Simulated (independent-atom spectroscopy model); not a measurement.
Simulated ion backscattering from a thin film (Rutherford cross sections with L'Ecuyer screening, mean atomic weights, no energy loss or resonances); ideal resolution, and atoms about as light as the ion give no peak. Conditions: 2.3 MeV ⁴He ions, scattering angle 165°.

Q: Which composition gives this spectrum?

```csv
energy (keV),relative intensity
1278,18.2
2062,100.0
```

In this model the signal per atom, relative to the largest, is 0.0454 for the peak at 1278, 1.00 for the peak at 2062.

A. NdAl
B. NdAl₃
C. NdAl₄
D. NdAl₂

A: C. Assignments: 1278 Al, 2062 Nd. Intensity over signal per atom gives Al 18.2/0.0454 ≈ 400, Nd 100.0/1.00 ≈ 100, in the ratio 4 : 1.
